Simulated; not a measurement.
## Computed properties of Re

Re (diamond, space group No. 227), a = 5.594 Å, b = 5.594 Å, c = 5.594 Å, α = 90.00°, β = 90.00°, γ = 90.00°; the cell used has 2 atoms.

Space group Fd-3m (No. 227), diamond; conventional cell a = b = c = 5.5943 Å, α = β = γ = 90.00°.

Method: the unnamed program at the PBEsol level (PAW). The cell and atoms are relaxed at this level. Other levels are named where they apply.

### Cell and energy

- Volume per atom: 21.89 Å³
- Density: 14.13 g/cm³

### Electronic structure

- Electronic character: metallic (no gap)
- Density of states at the Fermi level: 0.69 states/eV per atom (mean over ±0.08 eV)
- Gap with spin–orbit coupling: none (metallic)

### Mechanics

- Bulk modulus (Birch–Murnaghan fit) = 191 GPa
- Pressure derivative B′ = 4.2
- Elastic constants (relaxed ions, GPa) = C11 = 210, C12 = 182, C44 = -62.1
- Mechanical stability = unstable (C has a negative eigenvalue)

### Phonons

- Highest zone-centre frequency: 26.1 meV
- Zone-centre stability: no imaginary mode at Γ

The start of the workflow was typed in or built on a structure type; neither database checked (COD, Materials Project) lists it. It is not the phase usual at ambient conditions (space group No. 194). Symmetry was held in the PBEsol relaxation. No spin polarisation was allowed. As this level gives no gap, shear constants depend on the k-mesh and smearing (Fermi–Dirac, 0.1 eV here). As this level gives no gap, phonon frequencies hold no LO–TO term and depend on the k-mesh and smearing (Fermi–Dirac, 0.1 eV here). Scalar-relativistic: spin–orbit coupling is off unless named, which matters more the heavier the elements.

Potentials: the earlier of the program's two PAW sets. The files were generated under PBE; for other functionals the program regenerates the frozen cores, and for LDA and PBEsol the local potential too.
